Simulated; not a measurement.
Task: NaCuSe in space group P4/nmm (No. 129; Se on 2c, Na on 2c, Cu on 2b) is relaxed with plane-wave PAW PBE. What lattice parameters of the conventional cell result?

Result: a = 4.100 Å, c = 6.896 Å.

Task: Give the free coordinates with the occupied sites.

Result: In one choice of origin and axes:

```
atom  site  symmetry       x       y       z
----  ----  --------  ------  ------  ------
Se      2c       4mm  0.0000  0.5000  0.2783
Na      2c       4mm  0.5000  0.0000  0.1631
Cu      2b      -4m2  0.5000  0.5000  0.5000
```

Task: Is it a metal or does it have a gap at this level?

Result: No gap at this level.

The workflow started from an entry of the Crystallography Open Database (COD). Its standing as an ambient phase is unchecked. The cell was relaxed with PBE under the symmetry of its start; whether a distortion lowers the energy is not shown. The run is not spin-polarised. Spin–orbit coupling is left out wherever it is not named.

Potentials: the later of the program's two PAW sets.
